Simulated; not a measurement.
YbSi2:
```xyz
3
Lattice="4.0090 0.0000 0.0000 -2.0045 3.4719 0.0000 0.0000 0.0000 3.9316" Properties=species:S:1:pos:R:3 pbc="T T T"
Yb     0.0000     0.0000     0.0000
Si     0.0000     2.3146     1.9658
Si     2.0045     1.1573     1.9658
```

Relaxed with r²SCAN. Special points in fractions of this cell's reciprocal vectors: Γ (0.000, 0.000, 0.000); M (0.500, 0.000, 0.000); K (0.333, 0.333, 0.000); A (0.000, 0.000, 0.500); L (0.500, 0.000, 0.500); H (0.333, 0.333, 0.500).

Task: List the band energies nearest the Fermi level at these points for plane-wave PAW r²SCAN with spin–orbit coupling.

Result: In eV from the Fermi level; about four levels below and three above (degenerate sets whole), none deeper than 8.9 eV; points with the same levels are listed once.

| k | below | above |
|---|---|---|
| Γ | -0.41 -0.41 -0.34 -0.34 | 0.09 0.09 1.28 1.28 |
| M | -0.40 -0.40 -0.32 -0.32 | 1.35 1.35 2.76 2.76 |
| K | -0.36 -0.36 -0.28 -0.28 | 1.80 1.80 1.87 1.87 |
| A | -0.33 -0.33 -0.22 -0.22 | 0.50 0.50 1.65 1.65 |
| L | -0.40 -0.40 -0.35 -0.35 | 0.20 0.20 4.13 4.13 |
| H | -0.40 -0.40 -0.37 -0.37 | 1.43 1.43 3.66 3.66 |

Space group P6/mmm. The workflow started from an entry of the Crystallography Open Database (COD). Whether it is the stable phase at ambient conditions was not checked. Symmetry was held in the r²SCAN relaxation; its stability against distortions is not shown here. The workflow began spin-polarised and lost its moments. The 4f shell is in the valence. No Hubbard U is applied.

Potentials: the later of the program's two PAW sets.
